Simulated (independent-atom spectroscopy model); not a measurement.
# NdAl: electron backscattering and penetration

Material: NdAl, density 5.479 g/cm³ (from a cell in the Crystallography Open Database). Simulated by single-scattering Monte Carlo in a thick homogeneous target (6000 tracks per energy, so values carry statistical noise): Dirac partial-wave elastic cross sections of free atoms and continuous slowing down by the Joy-Luo formula, without straggling or secondary electrons. Tracks are followed down to 3 % of the beam energy or 100 eV, whichever is larger.

Beam tilt 0° from the normal.

```tsv
beam (keV)	backscatter coefficient	mean exit energy / beam energy	depth holding 99 % of tracks (nm)	median deposition depth (nm)	radius holding 90 % of exits (nm)
3	0.37	0.72	98	29	47
7	0.38	0.73	330	100	170
20	0.40	0.75	1700	520	910
```

Run: 0.95 s of CPU time on 1 thread of Intel(R) Xeon(R) Processor @ 2.60GHz (shared host), peak memory 0.87 GiB.
